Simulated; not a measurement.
HBr on a (001) slab of C (R-3m (No. 166)), a single plane, 1 a cell of 47.4 Å², relaxed and still whole (its atoms last):

```yaml
crystal:
  lattice:
    - [7.39515, 0.00000, 0.00000]
    - [-3.69757, 6.40439, 0.00000]
    - [0.00000, 0.00000, 19.53061]
  atoms:
    - { symbol: C, position: [0.55556, 0.44444, 0.40961] }
    - { symbol: C, position: [0.55556, 0.77769, 0.40974] }
    - { symbol: C, position: [0.55539, 0.11098, 0.40953] }
    - { symbol: C, position: [0.88902, 0.44461, 0.40953] }
    - { symbol: C, position: [0.88900, 0.77779, 0.40974] }
    - { symbol: C, position: [0.88902, 0.11098, 0.40957] }
    - { symbol: C, position: [0.22231, 0.44444, 0.40974] }
    - { symbol: C, position: [0.22221, 0.77779, 0.40978] }
    - { symbol: C, position: [0.22221, 0.11100, 0.40974] }
    - { symbol: C, position: [0.44440, 0.22219, 0.40962] }
    - { symbol: C, position: [0.44448, 0.55552, 0.40975] }
    - { symbol: C, position: [0.44440, 0.88879, 0.40972] }
    - { symbol: C, position: [0.77781, 0.22219, 0.40956] }
    - { symbol: C, position: [0.77781, 0.55560, 0.40962] }
    - { symbol: C, position: [0.77781, 0.88879, 0.40971] }
    - { symbol: C, position: [0.11121, 0.22219, 0.40971] }
    - { symbol: C, position: [0.11121, 0.55560, 0.40972] }
    - { symbol: C, position: [0.11114, 0.88886, 0.40978] }
    - { symbol: Br, position: [0.77774, 0.22226, 0.60078] }
    - { symbol: H, position: [0.77774, 0.22226, 0.52723] }
```

These are results of DFT PBE+D3(BJ), scalar-relativistic, plane waves, PAW, not measurements. Settings: cutoff 420 eV, Γ-centred mesh 3×3×1 on the computed 20-atom cell, Gaussian smearing of 0.05 eV; no spin polarisation. The cell repeats along c with a dipole correction in the vacuum.

It binds with 0.18 eV a molecule against the clean slab and the free molecule (no zero-point or thermal terms); its shortest contact is H–C 2.30 Å. Take first-order desorption with no barrier to adsorption, no reaction on the face and an assumed prefactor of 10^13 s⁻¹.

Problem. How long does a molecule stay at 473 K?

Solution. τ = ν⁻¹·exp(E/k_BT) with k_BT = 0.0408 eV: E/k_BT = 4.4, so τ ≈ 8×10^-12 s. At about one hit a site a second (10⁻⁶ mbar) the coverage is near τ × 1 s⁻¹, so a layer needs more than atmospheric pressure.

Problem. Where does its peak lie in a desorption experiment heated at 2 K/s?

Solution. The peak obeys E/(k_B·T_p²) = (ν/β)·exp(−E/k_BT_p). Solving gives T_p ≈ 69 K (E/k_BT_p = 30.1). An error of 0.1 eV in E moves it by about 39 K, and larger molecules have larger prefactors, which lowers it.

Problem. Is this physisorption or chemisorption?

Solution. The tightest contact, Br–C 3.73 Å, is 1.91 times the sum of covalent radii, and deformation and lateral interaction add up to +0.01 eV; about 0.01 e cross the plane between them. This is physisorption.

Wall-clock times, where recorded: PBE+D3(BJ) single point (3 runs, 2 to 20 atoms), 2 to 9.6 s each on 2 threads; PBE+D3(BJ) cell relaxation (2 atoms), 23 s on one thread; PBE+D3(BJ) relaxation (5 runs, 2 to 20 atoms), 11 to 58 s each on 2 to 4 threads. They ran on various Arm Neoverse and Intel Xeon processors. Launch command of the longest: `dft run input.yaml --threads 2 --pin off --max-ram 6144MiB --backend cpu --events-out ev --progress --plain --runs-dir out`. Each time covers all that its run computed. The hosts were shared with other jobs. The program was a development build.
